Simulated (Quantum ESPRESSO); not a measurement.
# An isovalent swap in BaHI: field gradients

Host, cell and atoms relaxed with PBE and no dispersion term (field gradients by PBE PAW (JTH datasets; density from pw.x of a modified build of Quantum ESPRESSO, gradients reconstructed from it by a script), 30 Ha, k-mesh 5×5×3 through Γ):

```
site             site symmetry  Vzz (a.u.)   η_Q       ∣C_Q∣ (MHz)
---------------  -------------  ----------  ----  ----------------
Ba (atoms 1, 2)            4mm       0.506  0.00      29.1 (¹³⁷Ba)
H (atoms 3, 4)            -4m2  under 0.02     –  under 0.013 (²H)
I (atoms 5, 6)             4mm       0.078  0.00       12.8 (¹²⁷I)
```

Its cell: a = b = 4.746 Å, c = 7.954 Å, α = β = γ = 90.00°.

Changed cell (atom 1 is the new one; 30 Ha, k-mesh 5×5×3 through Γ):

```
BaSrH2I2
1.0
    4.46523     0.00000     0.00000
    0.00000     4.46523     0.00000
    0.00000     0.00000     9.01612
Sr Ba H I
1 1 2 2
Direct
  0.50000   0.00000   0.84936
  0.00000   0.50000   0.15297
  0.50000   0.50000   0.99145
  0.00000   0.00000   0.99145
  0.00000   0.50000   0.68647
  0.50000   0.00000   0.32829
```
The cell was made here from a computed Materials Project entry: one of 2 Ba replaced by Sr, cell and atoms relaxed (PBE without dispersion, pw.x of Quantum ESPRESSO, symmetry kept). The parent is BaHI in P4/nmm; whether this form has been observed was not checked. The swapped cell is a model, not a known phase. Stability against distortions was not tested. The layers lie 3.2 Å apart; this gap hangs on dispersion, and neither it nor the stacking was checked against the measured crystal.

Quadrupole moments taken as inputs (sizes, barn, from the tables of PySCF and pymatgen): ¹³⁷Ba 0.245, ²H 0.00286, ¹²⁷I 0.696, ⁸⁷Sr 0.305.

Convention: |Vzz| is the largest principal value, η_Q = (Vxx − Vyy)/Vzz, |C_Q| = |eQVzz/h|. Cores are frozen. Sr, Ba, I had no test against all-electron runs. Spin–orbit coupling is left out, a limit on Ba, I.

Problem. What do the sites of the changed cell show?

Solution. 
| site | distance to atom 1 (Å) | Vzz (a.u.) | η_Q | ∣C_Q∣ (MHz) |
|---|---|---|---|---|
| Sr (atom 1) | – | 0.387 | 0.00 | 27.7 |
| Ba (atom 2) | 4.18 | 0.511 | 0.00 | 29.4 |
| H (atoms 3, 4) | 2.57 | under 0.02 | – | under 0.013 |
| I1 (atom 5) | 3.48 | -0.566 | 0.00 | 92.5 |
| I2 (atom 6) | 4.32 | under 0.02 | – | under 3.3 |
The swap repeats in every cell, so this is an ordered compound and not a dilute impurity.
